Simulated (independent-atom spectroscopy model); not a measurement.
Simulated: angle-resolved photoelectron peak ratio of a uniform film on a substrate, with effective attenuation lengths from TPP-2M inelastic mean free paths (nominal band gaps) corrected for elastic scattering by the single-scattering albedo, Dirac-Hartree-Slater cross sections, magic-angle geometry in the dipole approximation. Angles are from the surface normal. Film Nb₂O₅ (4.13 g/cm³) on Si (2.33 g/cm³), photon energy 9251.7 eV, peaks Nb 2p3/2 (film) and Si 1s (substrate).

Attenuation lengths: 9.52 nm for the film peak in the film, 10.2 nm for the substrate peak in the film and 12.1 nm in the substrate.

Question: The model is R = R∞·[1 − exp(−d/(L_f cos θ))]/exp(−d/(L_s cos θ)), with L_f and L_s the lengths of the film and substrate peaks in the film, and R∞ = 0.7965 the ratio of the two bulk signals. How thick is the film?

```
emission angle (°)  film/substrate ratio
                 0                 0.493
                10                 0.502
                20                 0.532
                30                 0.590
                40                 0.692
                45                 0.769
                50                 0.876
                55                  1.03
```

Answer: d = 4.7 nm. At normal emission 1 − exp(−d/L_f) = 0.390 and exp(−d/L_s) = 0.630, which gives R ≈ 0.493.
